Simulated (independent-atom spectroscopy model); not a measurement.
## Yb₃Pd₄: ion backscattering

Material: Yb₃Pd₄, density 11.261 g/cm³ (from a DFT-relaxed cell). Calculated for a thin film: kinematic factor at the mean atomic weight, Rutherford cross section in the laboratory frame with L'Ecuyer screening, area = atoms × cross section. Energy loss, isotope splitting and nuclear resonances are left out, resolution is ideal, and atoms about as light as the ion give no peak.

Conditions: 2 MeV ⁴He ions, scattering angle 170°.

| energy (keV) | assignment | relative intensity | kinematic factor | cross section (b/sr) |
| --- | --- | --- | --- | --- |
| 1722 | Pd | 57.8 | 0.8612 | 2.75 |
| 1825 | Yb | 100.0 | 0.9123 | 6.35 |

Problem. How do the shares of the listed intensity compare with the atomic fractions?

Solution. Yb: 63.4 % of the intensity, 42.9 % of the atoms; Pd: 36.6 % of the intensity, 57.1 % of the atoms. The Rutherford cross section grows roughly as Z².
